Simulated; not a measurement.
Input file for the unnamed code:

Unnamed-code input:
```yaml
crystal:
  lattice:
    - [5.6673758664, 0.0, 0.0]
    - [0.0, 5.6673758664, 0.0]
    - [0.0, 0.0, 5.6673758664]
  atoms:
    - { symbol: N, position: [0.0561063486, 0.0561063486, 0.0561063486] }
    - { symbol: N, position: [0.4438936514, 0.9438936514, 0.5561063486] }
    - { symbol: N, position: [0.5561063486, 0.4438936514, 0.9438936514] }
    - { symbol: N, position: [0.9438936514, 0.5561063486, 0.4438936514] }
    - { symbol: N, position: [0.9438936514, 0.9438936514, 0.9438936514] }
    - { symbol: N, position: [0.5561063486, 0.0561063486, 0.4438936514] }
    - { symbol: N, position: [0.4438936514, 0.5561063486, 0.0561063486] }
    - { symbol: N, position: [0.0561063486, 0.4438936514, 0.5561063486] }
kpoints:
  mp_grid: { grid: [5, 5, 5] }
  band_path:
    path:
      - [[0.0, 0.0, 0.0], [0.0, 0.5, 0.0], [0.5, 0.5, 0.0], [0.0, 0.0, 0.0], [0.5, 0.5, 0.5], [0.0, 0.5, 0.0]]  # Γ-X-M-Γ-R-X
      - [[0.5, 0.5, 0.5], [0.5, 0.5, 0.0], [0.5, 0.0, 0.0]]  # R-M-X_1
      - [VBM, CBM]
    npoints: 16
basis: { xc_grid: 2 }
hamiltonian:
  xc: pbe
  dispersion: d3bj
  pseudopotentials: { kind: paw }
scf:
  n_extra_bands: 16
  convergence: { dr2_threshold: 0.0000000001 }
  occupations: { method: fixed }
checkpoint: { write: static.run }
output:
  forces: true
  stress: true
  eigenvalues: true
  cutoff_correction: 700 eV
  dos:
    e_range: [-15.0, 12.0]
    de: 0.05
    nscf_kmesh: { grid: [8, 8, 8] }
    projected: { site_lists: { cell: [N] } }
```

Output (shortened):

```
Pseudopotentials: kind: paw
Pseudopotential: N, paw, valence charge 5
Functional definition: PBE
Crystal: 8 atoms, lattice volume = 182.031 Å³
Basis set: ecut = 420 eV, 3575 PW (Γ), exchange–correlation on 80×80×80 points (8 copies of the dense FFT grid, shifted against one another)
Bands: 36, of which v1, the nominal top of the filled ones, is band 20 counted from 1 (19 counted from 0)
Symmetry: 24 space group operations
Space group: Pa-3 (ITA 205), of the structure as read, at distance tolerance 5.7e-5 Å
k-points: 11 of 125
Initial wavefunctions: pseudopotential atomic-orbital guess
Eigensolver: davidson
Functional: x = pbe(κ = 0.804, μ = 0.2195149727645171), c = pbe(β = 0.06672455060314922)
SCF iter   1: F=—  HF=-3072.553992 eV  |F-HF|=—  |Δ(HF+E_count)|=         —  Δρ=3.66e-3  dr2=2.31e-2  ethr=1.77e-3  ⟨swp⟩=4.0  Hψ=1436  notcnv=0  defer=93
all-band conjugate gradients solve this SCF's bands
preconditioner: auto → Resta (q_TF=auto, 2.119 Å⁻¹)
SCF iter   2: F=—  HF=-3072.575229 eV  |F-HF|=—  |Δ(HF+E_count)|=   2.12e-2  Δρ=1.53e-3  dr2=3.52e-3  ethr=5.77e-5  ⟨swp⟩=2.5  Hψ=660  notcnv=0  defer=148
SCF iter   3: F=—  HF=-3072.577733 eV  |F-HF|=—  |Δ(HF+E_count)|=   2.50e-3  Δρ=4.91e-4  dr2=2.41e-4  ethr=8.80e-6  ⟨swp⟩=2.0  Hψ=511  notcnv=0  defer=150
SCF iter   4: F=—  HF=-3072.577685 eV  |F-HF|=—  |Δ(HF+E_count)|=   4.85e-5  Δρ=5.16e-5  dr2=4.03e-6  ethr=6.03e-7  ⟨swp⟩=2.2  Hψ=493  notcnv=0  defer=139
SCF iter   5: F=—  HF=-3072.577849 eV  |F-HF|=—  |Δ(HF+E_count)|=   1.64e-4  Δρ=1.20e-5  dr2=2.10e-7  ethr=1.01e-8  ⟨swp⟩=2.0  Hψ=485  notcnv=0  defer=87
SCF iter   6: F=—  HF=-3072.577849 eV  |F-HF|=—  |Δ(HF+E_count)|=   3.91e-7  Δρ=2.40e-6  dr2=7.48e-9  ethr=5.25e-10  ⟨swp⟩=2.0  Hψ=485  notcnv=0  defer=88
SCF iter   7: F=—  HF=-3072.577849 eV  |F-HF|=—  |Δ(HF+E_count)|=  3.29e-10  Δρ=4.09e-7  dr2=1.78e-10  ethr=1.87e-11  ⟨swp⟩=2.0  Hψ=485  notcnv=0  defer=88
SCF iter   8: F=-3072.577849 eV  HF=-3072.577849 eV  |F-HF|=2.73e-12  |Δ(HF+E_count)|=  4.77e-11  Δρ=5.45e-8  dr2=3.43e-12  ethr=1.00e-12  ⟨swp⟩=11.4  Hψ=2160  notcnv=0
SCF 1 converged in 8 iterations: F = -3072.577849 eV  dr2 = 3.43e-12
NSCF: frozen V_eff on 24 k-points
NSCF: frozen V_eff on 24 k-points
NSCF: frozen V_eff on 24 k-points
NSCF: frozen V_eff on 24 k-points
NSCF: frozen V_eff on 14 k-points
NSCF: frozen V_eff on 10 k-points
NSCF: frozen V_eff on 10 k-points
NSCF: frozen V_eff on 3 k-points
NSCF: frozen V_eff on 131 k-points
NSCF: frozen V_eff on 45 k-points
SCF converged after 8 iterations
Free energy (F): -3072.577849 eV
Harris-Foulkes:  -3072.577849 eV  (|F-HF|=2.73e-12)
Internal energy: -3072.577849 eV  (E = F + TS)
E sigma→0 (E₀):  -3072.577849 eV
Estimated correction to a cutoff of 700 eV: -0.050370 eV
Fermi energy:    -5.659156 eV
--- Per-component energies (eV) ---
  E_band       = -424.937419
  E_kinetic    = 1003.124846
  E_local      = -2990.590779  (includes V_loc(G=0)·N_el)
  E_nonlocal   = 384.006677
  E_hartree    = 957.751434
  E_xc         = -460.725511
  E_vxc        = -582.720117  (∫ρ·V_xc dr)
  E_paw        = -1018.752938  (= ΣΔE_a)
  E_vpaw       = -154.261665  (= ΣTr[D̂ρ^β])
  E_aug_tail   = 0.000689  (compensation charges beyond the density's cutoff)
  E_ewald      = -946.961661
  E_disp       = -0.430606  (pairwise vdW)
  E_smearing   =  0.000000  (= −TS)
  E_closure    =  0.000000  (closes the sum)
  Σ components = -3072.577849   (vs F -3072.577849, Δ=0.00e0)
  [band-id]    e_kinetic+e_local+e_nonlocal+2·e_hartree+e_vxc+e_vpaw+e_augmentation_tail = -424.937481   (vs E_band -424.937419, Δ=-6.19e-5)
--- Forces (eV/Å), atoms counted from 1 ---
  atom   1  N      0.00079916     0.00079916     0.00079916
  atom   2  N     -0.00079916    -0.00079916     0.00079916
  atom   3  N      0.00079916    -0.00079916    -0.00079916
  atom   4  N     -0.00079916     0.00079916    -0.00079916
  atom   5  N     -0.00079916    -0.00079916    -0.00079916
  atom   6  N      0.00079916     0.00079916    -0.00079916
  atom   7  N     -0.00079916     0.00079916     0.00079916
  atom   8  N      0.00079916    -0.00079916     0.00079916
  max |Σ_I F_I| component: 1.84e-18 eV/Å
--- Stress (GPa, compression-positive) ---
       -0.003996       0.000000       0.000000
        0.000000      -0.003996       0.000000
        0.000000       0.000000      -0.003996
  P = ⅓ Tr σ = -0.0040 GPa (-0.040 kbar)
  The stress holds the Pulay correction. Without it, at fixed plane waves, as pw.x and ABINIT print it: P = -0.3958 GPa
  The stress includes an estimate of the error left by incomplete SCF convergence (largest component 0.0000 GPa).
--- Band table (eV; the first three rows and the last of 11) ---
  k-point 0: bands = ["-23.7894", "-23.7355", "-23.7355", "-23.7355", "-9.2004", "-9.2004", "-9.2004", "-9.0423", "-7.3314", "-7.3314", "-7.3314", "-7.1479", "-7.1479", "-6.9838", "-6.9838", "-6.9838", "-6.5174", "-5.6807", "-5.6807", "-5.6807", "1.7533", "1.7533", "1.7533", "2.5879", "2.5879", "2.5879", "2.8639", "2.8639", "5.4753", "8.2994", "8.2994", "8.2994", "9.0989", "9.0989", "9.0989", "9.5949"]
  k-point 1: bands = ["-23.7842", "-23.7406", "-23.7355", "-23.7354", "-9.1968", "-9.1957", "-9.1846", "-9.0566", "-7.3472", "-7.3252", "-7.3219", "-7.1732", "-7.1369", "-7.0838", "-7.0103", "-7.0033", "-6.3483", "-5.7220", "-5.6727", "-5.6724", "1.8233", "1.8303", "1.8702", "2.5517", "2.5605", "2.6153", "2.7811", "2.8386", "5.5563", "7.4689", "8.2319", "8.4026", "8.9668", "9.1530", "9.2960", "9.3720"]
  k-point 2: bands = ["-23.7708", "-23.7541", "-23.7353", "-23.7353", "-9.1899", "-9.1888", "-9.1440", "-9.0951", "-7.3674", "-7.3471", "-7.2887", "-7.2318", "-7.1334", "-7.1026", "-7.0757", "-7.0513", "-6.0745", "-5.8526", "-5.6595", "-5.6592", "1.9658", "1.9764", "2.1728", "2.4746", "2.4868", "2.5282", "2.6863", "2.7716", "5.8803", "6.5325", "8.2331", "8.5211", "8.6747", "9.0366", "9.1125", "9.1465"]
  k-point 10: bands = ["-23.7525", "-23.7473", "-23.7473", "-23.7473", "-9.1933", "-9.1933", "-9.1888", "-9.1784", "-7.3593", "-7.3183", "-7.3163", "-7.3163", "-7.0170", "-7.0170", "-6.9858", "-6.9858", "-5.9071", "-5.8438", "-5.8438", "-5.8361", "2.2901", "2.3660", "2.3660", "2.3766", "2.5006", "2.5006", "2.5626", "2.5626", "6.6323", "7.0248", "7.0248", "7.1678", "8.1610", "8.3185", "8.3185", "8.6656"]
  band table: 36 of 36 bands, residual norms ≤ 1.0e-3 eV
```

Cost: about 50 core-seconds (a rough figure) on shared cores.

The PBE+D3(BJ) relaxation kept the symmetry of its start. The substance is a gas or liquid at ambient conditions; this is its low-temperature solid.

Potentials: the later of the program's two PAW sets.

The unnamed code is a plane-wave DFT program.
